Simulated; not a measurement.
# ScOF and its competing phases

Level of theory: DFT PBE, scalar-relativistic, plane waves, PAW. Settings: cutoff 420 eV, Γ-centred meshes spaced at most about 0.3 Å⁻¹ (2π included), Gaussian smearing. No spin polarisation.

Energies over the elements count from the elements' standard structures at the same level (F₂, O₂ as molecules), with no fitted energy shifts.

All energies are static (0 K, no zero-point motion).

The competitors are the elements and 3 reference phases of this chemical system (from databases or known types, among them ScF3, ScOF), relaxed at the same level; some compounds that the Crystallography Open Database lists aren't among them, so the margin is a lower bound.

The candidate was reached from: YHSe type (P-6m2).

```yaml
crystal:
  lattice:
    - [3.40847, 0.00000, 0.00000]
    - [-1.70423, 2.95182, 0.00000]
    - [0.00000, 0.00000, 3.71082]
  atoms:
    - { symbol: Sc, position: [0.00000, 0.00000, 0.00000] }
    - { symbol: O, position: [0.33333, 0.66667, 0.00000] }
    - { symbol: F, position: [0.66667, 0.33333, 0.50000] }
```

Q: Where does it stand against these competitors?

A: Not the lowest form: another structure of the same formula lies lower. Its formation energy is -3.288 eV/atom. The lowest competing phase at this composition is this:

```tsv
phase	space group	source	share of atoms	ΔE_f (eV/atom)
ScOF	P2_1/c (No. 14)	Materials Project	1.0000	-3.741
```

The candidate lies 0.45 eV/atom above this phase. Its margin to the true hull is at least that. The candidate matches no cell in the subsets of the Crystallography Open Database and the Materials Project at hand. The margin is far too high for a likely synthesis.
